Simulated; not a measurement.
NbSiB:
```cif
data_B4Nb4Si4
_chemical_formula_sum 'Si4 B4 Nb4'
_space_group_name_H-M_alt 'Cmcm'
_space_group_IT_number 63
_space_group_name_Hall '-C 2c 2'
_cell_length_a 3.29065
_cell_length_b 13.45327
_cell_length_c 3.17859
_cell_angle_alpha 90.000
_cell_angle_beta 90.000
_cell_angle_gamma 90.000
loop_
_atom_site_label
_atom_site_type_symbol
_atom_site_symmetry_multiplicity
_atom_site_Wyckoff_symbol
_atom_site_fract_x
_atom_site_fract_y
_atom_site_fract_z
_atom_site_occupancy
Si1 Si 4 c 0.00000 0.70241 0.25000 1
B1 B 4 c 0.00000 0.53286 0.25000 1
Nb1 Nb 4 c 0.00000 0.09787 0.75000 1
```
(The calculation used a cell of 6 atoms; values per cell refer to that cell.)

Relaxed at zero pressure with DFT-r²SCAN with PAW potentials.

Problem. The volume is raised by 6 % and shape and atoms relax at that volume. What pressure results, and how do the axes share the change?

Solution. -11.7 GPa; a 2.1 %, b 1.9 %, c 1.9 %; the energy rises by 27 meV/atom.

Problem. Give the new structure.

Solution. 
Space group Cmcm (No. 63); a = 3.359 Å, b = 13.710 Å, c = 3.239 Å, α = β = γ = 90.00°

| atom | site | symmetry | x | y | z |
|---|---|---|---|---|---|
| Si | 4c | m2m | 0.0000 | 0.7012 | 0.2500 |
| B | 4c | m2m | 0.0000 | 0.5319 | 0.2500 |
| Nb | 4c | m2m | 0.0000 | 0.0977 | 0.7500 |

The phase is kept; no other phase was compared at this pressure.

The start of the workflow was typed in or built on a structure type; neither database checked (COD, Materials Project) lists it. Whether it is the stable phase at ambient conditions was not checked. The cell was relaxed with r²SCAN under the symmetry of its start; its stability against distortions is not shown here. The run is not spin-polarised.

Potentials: the earlier of the program's two PAW sets. The files were generated under PBE; for other functionals the program regenerates the frozen cores, and for LDA and PBEsol the local potential too.
